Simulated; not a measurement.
A starting guess for AlPd:

```yaml
crystal:
  lattice:
    - [1.54579, -4.70029, 0.00000]
    - [1.54579, 4.70029, 0.00000]
    - [0.00000, 0.00000, 3.87962]
  atoms:
    - { symbol: Al, position: [0.63900, 0.36100, 0.25000] }
    - { symbol: Pd, position: [0.91800, 0.08200, 0.25000] }
    - { symbol: Al, position: [0.36100, 0.63900, 0.75000] }
    - { symbol: Pd, position: [0.08200, 0.91800, 0.75000] }
```

**Question.** What pressure and largest force component does DFT-r²SCAN with PAW potentials find here?

**Answer.** 19.0 GPa and 2.81 eV/Å.

**Question.** Cell and atoms are relaxed under the start's symmetry. What changes?

**Answer.** The volume grows by 4.8 % and the energy changes by -238 meV/atom; space group Cmcm. Structure at the end of this first relaxation, on a coarse k-mesh:
```yaml
crystal:
  lattice:
    - [1.39952, -4.97475, 0.00000]
    - [1.39952, 4.97475, 0.00000]
    - [0.00000, 0.00000, 4.24414]
  atoms:
    - { symbol: Al, position: [0.65311, 0.34689, 0.25000] }
    - { symbol: Pd, position: [0.91022, 0.08978, 0.25000] }
    - { symbol: Al, position: [0.34689, 0.65311, 0.75000] }
    - { symbol: Pd, position: [0.08978, 0.91022, 0.75000] }
```

The start of the workflow was typed in or built on a structure type; neither database checked (COD, Materials Project) lists it. Its standing as an ambient phase is unchecked. The cell was relaxed with r²SCAN under the symmetry of its start; its stability against distortions is not shown here. The run is not spin-polarised.

Potentials: the later of the program's two PAW sets.
